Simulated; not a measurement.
Trial structure of MoW3S8, not yet relaxed:

```cif
data_structure
_symmetry_space_group_name_H-M 'P-6m2'
_symmetry_Int_Tables_number 187
_cell_length_a 3.3745
_cell_length_b 3.3745
_cell_length_c 26.2467
_cell_angle_alpha 90.000
_cell_angle_beta 90.000
_cell_angle_gamma 120.000
_cell_volume 258.84
loop_
_atom_site_label
_atom_site_type_symbol
_atom_site_symmetry_multiplicity
_atom_site_Wyckoff_symbol
_atom_site_fract_x
_atom_site_fract_y
_atom_site_fract_z
_atom_site_occupancy
Mo1 Mo 1 b 0.00000 0.00000 0.50000 1
W1 W 1 a 0.00000 0.00000 0.00000 1
W2 W 2 h 0.33333 0.66667 0.25000 1
S1 S 2 g 0.00000 0.00000 0.18650 1
S2 S 2 g 0.00000 0.00000 0.68650 1
S3 S 2 h 0.33333 0.66667 0.93650 1
S4 S 2 h 0.33333 0.66667 0.43650 1
```

These are results of DFT PBE, scalar-relativistic, plane waves, PAW, not measurements. Plane waves to 420 eV, a k mesh through Γ of 6×6×1 on the computed 12-atom cell and Gaussian smearing (0.10 eV); collinear spin from starting moments 1.0 0.0 0.0 0.0 0.0 0.0 0.0 0.0 0.0 0.0 0.0 0.0 μB.

The zero of energy is the elements' standard structures at the same level; no fitted shifts are applied.

Question: What does a single point on this coarse mesh give?

Answer: The pressure is -17.8 GPa (the mean over three directions, positive in compression), the largest force is 2.40 eV/Å, and the energy is −0.61 eV/atom against the elements. The shortest distance is 2.56 Å.

Question: Is it a good guess?

Answer: A rough one: relaxing gains about 0.23 eV/atom in 15 ionic steps and ends at −0.848 eV/atom on the finer mesh. The symmetry stays P-6m2 (No. 187). The volume per atom grows by 0.8 %, from 21.6 to 21.7 Å³. The shortest distance goes from 2.56 Å (Mo–S and W–S) to 2.41 Å (Mo–S). The ratio c/a of the conventional cell changes by a factor of 1.20. Conventional cell: a = 3.187 Å, c = 29.655 Å. Mo is surrounded by 6 S at 2.41 Å; W on a site of symmetry -6m2 has 6 S at 2.42 Å; around S on its first site lie 3 W at 2.42 Å; 4 more sites not described.

The last run used a 12×12×1 mesh (in the run's order of axes) for its 12-atom cell and Gaussian smearing of 0.02 eV. No dispersion correction is applied, so the spacing and binding between layers, chains or molecules are poorly described. Spin–orbit coupling, which can matter for W, is left out. The reference form of S is held partly by dispersion forces, which this level lacks. The relaxation can't lower the symmetry of the start, and the grade says only how near the guess is to its own end. Symmetry constrained the relaxation, so the result can be a saddle point.

Wall times with 12 atoms in the input, where recorded: PBE single point, 12 s; PBE cell relaxation (2 runs), 73 to 81 s each. They ran on 4 threads of AMD EPYC 7R43 (Zen 3). Launch command: `dft run input.yaml --threads 4 --pin off --max-ram 8192MiB --backend cpu --events-out ev --progress --plain --runs-dir out`. This isn't a like-for-like benchmark. The hosts were shared, and the program was a development build.
